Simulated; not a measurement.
A starting guess for AsRu:

```xyz
2
Lattice="3.0762 0.0000 0.0000 0.0000 3.0762 0.0000 0.0000 0.0000 3.0762" Properties=species:S:1:pos:R:3 pbc="T T T"
Ru     0.0000     0.0000     0.0000
As     1.5381     1.5381     1.5381
```

**Question.** What pressure does the unnamed program at the r²SCAN level (PAW) find here?

**Answer.** -3.9 GPa.

**Question.** Cell and atoms are relaxed under the start's symmetry. What changes?

**Answer.** The volume shrinks by 1.9 % and the energy changes by -3 meV/atom; space group Pm-3m. Structure at the end of this first relaxation, on a coarse k-mesh:
```xyz
2
Lattice="3.0568 0.0000 0.0000 0.0000 3.0568 0.0000 0.0000 0.0000 3.0568" Properties=species:S:1:pos:R:3 pbc="T T T"
Ru     0.0000     0.0000     0.0000
As     1.5284     1.5284     1.5284
```

The cell is a constructed one: a structure type filled with these elements; neither database checked (COD, Materials Project) lists it. Its standing as an ambient phase is unchecked. The r²SCAN relaxation kept the symmetry of its start; whether a distortion lowers the energy is not shown. No spin polarisation was allowed.

Potentials: the earlier of the program's two PAW sets. The files were generated under PBE; for other functionals the program regenerates the frozen cores, and for LDA and PBEsol the local potential too.
